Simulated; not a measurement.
## Elastic constants of KH: input and output

Method: DFT LDA, scalar-relativistic, plane waves, PAW.

Launched with:
```bash
dft run input.yaml --threads 1 --pin off --max-ram 1228MiB --backend cpu --events-out ev --progress --plain --runs-dir out
```

Input (bare energies are in eV):
```yaml
crystal:
  lattice:
    - [0.0, 2.9986, 2.9986]
    - [2.9986, 0.0, 2.9986]
    - [2.9986, 2.9986, 0.0]
  atoms:
    - { symbol: K, position: [0.0, 0.0, 0.0] }
    - { symbol: H, position: [0.25, 0.25, 0.25] }
basis:
  ecutwfc: 420
kpoints:
  mp_grid: { grid: [8, 8, 8] }
hamiltonian:
  xc: lda
scf:
  occupations: { method: fixed }
output:
  forces: true
  stress: true
  eigenvalues: true
  polarization: {}
elastic:
  mode: relaxed_ion
  stencil: two_point
```

From the output:
```
--- Elastic constants: 2 strain directions × 2 members + reference (group order 24) ---
  dense FFT box of the reference and of every strained cell: 30×30×30
  strains applied: 11, 23; error gains: componentwise 1.00 (the most a stress slope's error grows in a printed constant), spectral 1.73 (1 for all six strains in a standard setting)
  C = ∂σ_k/∂η_j (tension-positive GPa; Voigt order 11 22 33 23 13 12):
        12.401     11.936     11.936      0.000      0.000      0.000
        11.936     12.401     11.936      0.000      0.000     -0.000
        11.936     11.936     12.401      0.000     -0.000     -0.000
         0.000      0.000      0.000      5.446      0.000      0.000
         0.000      0.000      0.000     -0.000      5.446      0.000
         0.000     -0.000      0.000     -0.000      0.000      5.446
  reference stress σ⁰ (GPa):      0.024      0.024      0.024      0.000     -0.000      0.000
  C* (energy form; C + prestress term) asymmetry max|C*_kj − C*_jk| = 3.553e-15 GPa — a small one proves nothing (zero by symmetry where the batch's group is 432, −43m or m−3m); a large one is finite-difference/SCF noise where every solve ...
  moduli (Voigt/Reuss/Hill, GPa): K = 12.09/12.09/12.09   G = 3.36/0.55/1.95   E = 5.56   ν = 0.423
  mechanically stable: yes (min eigenvalue of sym C = 0.46 GPa)
  e, the proper piezoelectric tensor (elastic.mode: relaxed_ion; C/m²; rows x y z; Voigt order 11 22 33 23 13 12):
      -0.00000    0.00000    0.00000    0.32543    0.00000    0.00000
       0.00000    0.00000    0.00000   -0.00000    0.32543   -0.00000
       0.00000   -0.00000    0.00000    0.00000   -0.00000    0.32543
  ±, each entry's uncertainty from the finite density of the strings (C/m²), an estimate: the size of the correction for it that the entry includes:
       0.00000    0.00000    0.00000    0.00006    0.00000    0.00000
       0.00000    0.00000    0.00000    0.00000    0.00006    0.00000
       0.00000    0.00000    0.00000    0.00000    0.00000    0.00006
  the group's symmetry takes up to 7.3e-9 C/m² out of the measured responses: error of the strings' finite density and of the mesh across them, as far as it breaks the symmetry (raise kpoints.mp_grid and any string_points); the largest step ...
  strain η (Voigt 11):  stress-route row diagonal C_11 = 12.40 GPa, energy-path curvature d²(F+E_count+ΔE)/dδ²/Ω₀ = 12.41 GPa
         δ    σ_11 (GPa) F (eV) n_scf n_hpsi n_pw
    -2.000e-3      -0.0007       -1512.1521453       7   10782   1067   relax 0 steps, max|allowed force component| 5.53e-17 eV/Å
     2.000e-3       0.0489       -1512.1521091       7   11111   1067   relax 0 steps, max|allowed force component| 5.53e-17 eV/Å
  strain η (Voigt 23):  stress-route row diagonal C_44 = 5.45 GPa, energy-path curvature d²(F+E_count+ΔE)/dδ²/Ω₀ = 5.44 GPa
         δ    σ_23 (GPa) F (eV) n_scf n_hpsi n_pw
    -2.000e-3      -0.0109       -1512.1521324       2    8691   1067   relax 3 steps, max|allowed force component| 6.51e-8 eV/Å
     2.000e-3       0.0109       -1512.1521324       2    8687   1067   relax 3 steps, max|allowed force component| 6.61e-8 eV/Å
--- Formal polarisation (Berry phase): one branch of a lattice of values; only differences between neighbouring runs are physical ---
  axis mesh electronic ionic p = total spread (rad) least overlap resolved gap  δp at fixed H ≤   (phases in cycles; p mod 1; gap in eV; gap and δp judge the states as solved, not the mesh's step, its ...
  b1    8×8×8          -0.50000000     0.25000000    -0.25000000      0.109237         0.9579        3.4539           5.9e-7
  b2    8×8×8          -0.50000000     0.25000000    -0.25000000      0.109237         0.9579        3.4539           5.9e-7
  b3    8×8×8          -0.50000000     0.25000000    -0.25000000      0.109237         0.9579        3.4539           5.9e-7
  quantum along a1:   0.07864080 e/Å² =   125.996454 µC/cm²
  quantum along a2:   0.07864080 e/Å² =   125.996454 µC/cm²
  quantum along a3:   0.07864080 e/Å² =   125.996454 µC/cm²
  P = ( -0.02780372,  -0.02780372,  -0.02780372) e/Å² = (  -44.546474,   -44.546474,   -44.546474) µC/cm²  (mod the quanta)
```

The run took 26 s on 1 thread of Intel(R) Xeon(R) 6975P-C (Granite Rapids) (shared host), peak memory 0.48 GiB.

The cell is the ideal cubic zincblende prototype; this isn't the usual structure of the compound.